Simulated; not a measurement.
Single run: PaBr3O

input.yaml:

```yaml
crystal:
  lattice:
    - [0.0, 3.87908, 0.0]
    - [8.473149, -1.93954, 0.0]
    - [3.755122, 0.0, -8.566603]
  atoms:
    - { symbol: O, position: [0.731, 0.462, 0.579] }
    - { symbol: O, position: [0.269, 0.538, 0.421] }
    - { symbol: Pa, position: [0.196, 0.392, 0.6849] }
    - { symbol: Pa, position: [0.804, 0.608, 0.3151] }
    - { symbol: Br, position: [0.33, 0.66, 0.7505] }
    - { symbol: Br, position: [0.67, 0.34, 0.2495] }
    - { symbol: Br, position: [0.6169, 0.2338, 0.9341] }
    - { symbol: Br, position: [0.3831, 0.7662, 0.0659] }
    - { symbol: Br, position: [0.0479, 0.0958, 0.6497] }
    - { symbol: Br, position: [0.9521, 0.9042, 0.3503] }
  symmetry: { tolerance: 0.0003 }
kpoints:
  mp_grid: { grid: [5, 5, 2], shift: [0, 0, 0] }
magnetization:
  spin_polarized: false
scf:
  occupations: { method: fermi_dirac }
  eigensolver: { kind: davidson }
hamiltonian:
  pseudopotentials: { kind: paw }
  xc: r2scan
basis:
  ecutwfc: 500
  precision: f64
output:
  forces: true
  stress: true
  eigenvalues: true
  write_density: true
  write_potential: true
  elf: true
  volumetric_format: npy
```

Run with:

```bash
dft run input.yaml --threads 1 --pin off --max-ram 2560MiB --backend cpu --events-out ev --progress --plain --runs-dir out
```

Origin of the cell: a database entry, scaled a little.

The smearing width isn't typed, so it takes its default of 0.1 eV.

Output (shortened):

```
band count auto-derived: 58 (N_el = 80.0; filled up to band 40; 50 by the electrons, moments and atoms)
Pseudopotentials: kind: paw
Pseudopotential: O, paw, valence charge 6, recommended cutoff 500 eV (meta_gga), O.paw
Pseudopotential: Pa, paw, valence charge 13, recommended cutoff 500 eV (meta_gga), Pa.paw
Pseudopotential: Br, paw, valence charge 7, recommended cutoff 500 eV (meta_gga), Br.paw
Functional definition: r2SCAN
  exchange = r2scan_x(k0 = k0, k1 = k1, a1 = a1)
  correlation = r2scan_c
Crystal: 10 atoms, lattice volume = 281.567 Å³
Basis set: ecut = 500 eV, 7137 PW (Γ), exchange–correlation on 120×256×288 points (64 copies of the dense FFT grid, shifted against one another)
Bands: 58, of which v1, the nominal top of the filled ones, is band 40 counted from 1 (39 counted from 0)
[… 12 lines left out …]
Initial density: superposition of atomic densities (chi_scale 0.1, normalization cell, long waves kept (reshape's long-wave potential 0.11 eV rms))
Functional: x = r2scan, c = r2scan; τ floored in thin density (d = 2e-4 eV/Å³)
SCF iter   1: F=—  HF=-45232.448149 eV  Δρ=4.45e-2  dr2=1.93e1  dr2_τ=6.54e-1
SCF iter   2: F=—  HF=-45233.597675 eV  Δρ=6.91e-2  dr2=3.08e1  dr2_τ=1.17e0  defer=5
SCF iter   3: F=—  HF=-45227.090917 eV  Δρ=1.94e-2  dr2=2.08e0  dr2_τ=3.35e-2  defer=5
SCF iter   4: F=—  HF=-45226.964796 eV  Δρ=4.37e-3  dr2=9.77e-2  dr2_τ=6.66e-3  defer=9
SCF iter   5: F=—  HF=-45226.881531 eV  Δρ=1.22e-3  dr2=9.78e-3  dr2_τ=3.64e-4  defer=10
SCF iter   6: F=—  HF=-45226.852616 eV  Δρ=2.62e-3  dr2=3.54e-2  dr2_τ=9.76e-4  defer=6
SCF iter   7: F=—  HF=-45226.824368 eV  Δρ=2.11e-3  dr2=1.10e-2  dr2_τ=1.51e-3  defer=3
SCF iter   8: F=—  HF=-45226.818625 eV  Δρ=9.58e-4  dr2=3.38e-3  dr2_τ=3.15e-4
SCF iter   9: F=—  HF=-45226.815627 eV  Δρ=4.01e-4  dr2=1.23e-3  dr2_τ=1.66e-5
SCF iter  10: F=—  HF=-45226.812316 eV  Δρ=1.28e-4  dr2=2.90e-5  dr2_τ=9.50e-6
SCF iter  11: F=—  HF=-45226.812262 eV  Δρ=4.30e-5  dr2=7.00e-6  dr2_τ=2.24e-7
SCF iter  12: F=—  HF=-45226.812233 eV  Δρ=2.83e-5  dr2=4.01e-6  dr2_τ=7.62e-8
SCF iter  13: F=—  HF=-45226.812210 eV  Δρ=3.37e-5  dr2=3.11e-6  dr2_τ=2.93e-7
SCF iter  14: F=—  HF=-45226.812207 eV  Δρ=5.50e-6  dr2=7.48e-8  dr2_τ=1.20e-8
SCF iter  15: F=-45226.812207 eV  HF=-45226.812207 eV  Δρ=1.69e-6  dr2=1.33e-8  dr2_τ=7.28e-10
SCF 1 converged in 15 iterations: F = -45226.812207 eV  dr2 = 1.33e-8
SCF converged after 15 iterations
Free energy (F): -45226.812207 eV
Harris-Foulkes:  -45226.812207 eV  (|F-HF|=8.99e-9)
Internal energy: -45226.812140 eV  (E = F + TS)
E sigma→0 (E₀):  -45226.812173 eV
Entropy (-TS):   -0.000067 eV (-0.007 meV/atom)
Fermi energy:    4.858722 eV
--- Per-component energies (eV) ---
  E_band       = -421.550110
  E_kinetic    = 1664.409985
  E_local      = -5735.521788  (includes V_loc(G=0)·N_el)
  E_nonlocal   = 878.111693
  E_hartree    = 2163.453750
  E_xc         = -2097.396821
  E_vxc        = -1294.727242  (∫ρ·V_xc dr)
  E_paw        = -38904.252085  (= ΣΔE_a)
  E_vpaw       = -329.297007  (= ΣTr[D̂ρ^β])
  E_aug_tail   = 0.002043  (compensation charges beyond the density's cutoff)
  E_vtau       = 68.560043  (kinetic-family band-sum trace: ∫τ·v_τ [+ j·A + Jᵃ·Aᵃ] dr)
  E_ewald      = -3194.999763
  E_core_change = -0.619154  (= ΣΔE_core)
  E_smearing   = -0.000067  (= −TS)
  Σ components = -45226.812207   (vs F -45226.812207, Δ=0.00e0)
--- Forces (eV/Å), atoms counted from 1 ---
  atom   1  O     -0.019222     0.000000    -0.732657
  atom   2  O      0.019222    -0.000000     0.732657
  atom   3  Pa    -1.005783     0.000000    -0.312029
  atom   4  Pa     1.005783    -0.000000     0.312029
  atom   5  Br     0.968311     0.000000    -0.069824
  atom   6  Br    -0.968311    -0.000000     0.069824
  atom   7  Br    -0.057783    -0.000000     0.048766
  atom   8  Br     0.057783     0.000000    -0.048766
  atom   9  Br    -0.202041    -0.000000     0.006389
  atom  10  Br     0.202041     0.000000    -0.006389
  max |Σ_I F_I| component: 8.67e-19 eV/Å
--- Stress (GPa, compression-positive) ---
        4.878695       0.000000      -1.090444
        0.000000       5.614931      -0.000000
       -1.090444      -0.000000       2.947095
  P = ⅓ Tr σ = 4.4802 GPa (44.802 kbar)
```

Caveats: no spin-orbit coupling, though heavy elements are present.

Time: 77 s on 1 thread of Intel(R) Xeon(R) 6975P-C (Granite Rapids) (shared host), peak memory 1.2 GiB, from the program's own first density.
